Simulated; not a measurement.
Each is relaxed and computed with PBEsol (plane waves, PAW). Which alone has a direct gap?
A) HfSiO4, I4_1/amd (Hf on 4a, Si on 4b, O on 16h)
B) CaO, rock salt
C) SiO2, P4_12_12 (Si on 4a, O on 8b)
D) TiO2, C2/m (Pearson symbol mS24)

C, SiO2, P4_12_12 (Si on 4a, O on 8b). SiO2: gap 5.57 eV (direct); HfSiO4: gap 5.37 eV (indirect); CaO: gap 3.54 eV (indirect); TiO2: gap 2.81 eV (indirect). Not the usual ambient phase: TiO2, C2/m (Pearson symbol mS24). All cells were relaxed under the symmetry of their starts (and spin orders); stability against distortions was not tested throughout. Named crystals with no word on spin ran without spin polarisation. Scalar-relativistic: spin–orbit coupling is off unless named, which matters more the heavier the elements.

Potentials: the earlier of the program's two PAW sets. The files were generated under PBE; for other functionals the program regenerates the frozen cores, and for LDA and PBEsol the local potential too.
